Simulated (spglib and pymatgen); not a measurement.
Space group Cmcm (No. 63); a = 4.675 Å, b = 13.088 Å, c = 5.244 Å, α = β = γ = 90.00°

| atom | site | symmetry | x | y | z |
|---|---|---|---|---|---|
| Tl | 4c | m2m | 0.0000 | 0.3915 | 0.2500 |
| I | 4c | m2m | 0.0000 | 0.1360 | 0.2500 |

Problem. How many optical modes are there at Γ, of which symmetry, and which show in IR and Raman spectra?

Solution. Point group mmm, 4 atoms in the primitive cell, 12 modes. Γ = 2Ag + 2B1g + 2B3g + 2B1u + 2B2u + 2B3u. Acoustic: B1u + B2u + B3u. IR active: B1u + B2u + B3u. Raman active: 2Ag + 2B1g + 2B3g. Silent: none. (Labels as in phonopy's character tables, standard setting.)

Structure: Materials Project mp-22858, relaxed with DFT. By spglib and pymatgen, symprec 0.01 Å.
